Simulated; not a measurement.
Crystals of one structure type (CsCl type), relaxed and computed with PBEsol (plane waves, PAW).

```tsv
crystal	a (Å)	ΔH_f (eV/atom)	B₀ by P(V) fit (GPa)	highest Γ mode, no LO–TO term (cm⁻¹)
BP	2.691	1.30	146	0
TiP	3.039	-0.83	152	220
NbP	3.079	-0.77	207	212
PRu	2.915	-0.32	265	180
InP	___	___	___	___
InAs	3.506	0.17	66.0	90
PW	2.986	-0.23	278	218
```

Q: Complete the blanks.

A: 
- InP, a (Å): 3.387
- InP, ΔH_f (eV/atom): 0.31
- InP, B₀ by P(V) fit (GPa): 75.7
- InP, highest Γ mode, no LO–TO term (cm⁻¹): 116

Constructed cells (a structure type filled with these elements, in neither database checked): TiP, CsCl type; NbP, CsCl type; PRu, CsCl type; InP, CsCl type; InAs, CsCl type; PW, CsCl type. Typed or built starts, not in the databases checked: BP, CsCl type. The CsCl type is not the usual ambient phase of any of these compounds. Unstable at this level: BP, CsCl type; TiP, CsCl type. The 0 cm⁻¹ of BP is that of its acoustic modes: its optical modes at Γ are imaginary. All cells were relaxed under the symmetry of their starts (and spin orders); stability against distortions was not tested throughout. Named crystals with no word on spin ran without spin polarisation. Scalar-relativistic: spin–orbit coupling is off unless named, which matters more the heavier the elements.

Potentials: the earlier of the program's two PAW sets. The files were generated under PBE; for other functionals the program regenerates the frozen cores, and for LDA and PBEsol the local potential too.

Formation energies count from the lowest solids of the elements computed at the same level, not from gases.
